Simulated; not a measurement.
LiGaO2 in space group R-3m (No. 166; Ga on 3a, Li on 3b, O on 6c) at seven volumes, r²SCAN (plane waves, PAW), shape and atoms relaxed at each. One row is withheld.

| V (Å³/atom) | P (GPa) | gap on the k-mesh (eV) |
|---|---|---|
| 7.999 | 15.69 | 5.56 |
| 8.263 | 9.59 | 5.32 |
| 8.527 | 4.41 | 5.10 |
| 8.790 | 0.01 | 4.88 |
| 9.054 | -3.72 | 4.68 |
| 9.318 | -6.93 | 4.48 |
| 9.582 | ? | ? |

Problem. Fit the shown pressures and predict the withheld one.

Solution. P = (3/2)B₀(x^(7/2) − x^(5/2))[1 + (3/4)(B′ − 4)(x − 1)] with x = (V₀/V)^(2/3). Least squares on the six rows gives V₀ = 8.791 Å³/atom, B₀ = 135 GPa, B′ = 4.36. At V = 9.582, x = 0.9442 and P = -9.64 GPa. The run itself gave -9.65 GPa.

Problem. Do the same for the gap.

Solution. A parabola in y = ln(V/V₀) gives E_g = 4.88 + (-7.0)y + (2)y² eV; at y = 0.0862 that is 4.29 eV. The run gave 4.28 eV.

The starting cell was built by putting these elements on the sites of the α-NaFeO2 structure type. This is the layered α polymorph of LiGaO2, known from high-pressure synthesis; the ambient phase is orthorhombic (space group No. 33). The r²SCAN relaxation kept the symmetry of its start; its stability against distortions is not shown here. Scalar-relativistic: spin–orbit coupling is off unless named, which matters more the heavier the elements.

Potentials: the later of the program's two PAW sets.
